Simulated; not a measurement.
BN (P6_3mc), relaxed and computed with several functionals (plane waves, PAW).

```tsv
functional	a (Å)	c (Å)	V (Å³/atom)	gap (eV)	B₀ by P(V) fit (GPa)
LDA	2.527	8.309	5.75	5.48	402
HSE06	2.539	8.343	5.82	6.94	404
PBEsol	2.545	8.366	5.87	5.37	385
PBE	(withheld)	(withheld)	(withheld)	(withheld)	(withheld)
```

Problem. Fill in the missing entries.

Solution. 
- PBE, a (Å): 2.559
- PBE, c (Å): 8.409
- PBE, V (Å³/atom): 5.96
- PBE, gap (eV): 5.50
- PBE, B₀ by P(V) fit (GPa): 371

Built on a structure type that need not be the filed one of that space group: BN, P6_3mc (B on 2a, B on 2b, N on 2a, N on 2b). Not the usual ambient phase: BN, P6_3mc (B on 2a, B on 2b, N on 2a, N on 2b). All cells were relaxed under the symmetry of their starts (and spin orders); stability against distortions was not tested throughout.

Potentials: the later of the program's two PAW sets.

The program is a plane-wave DFT code.
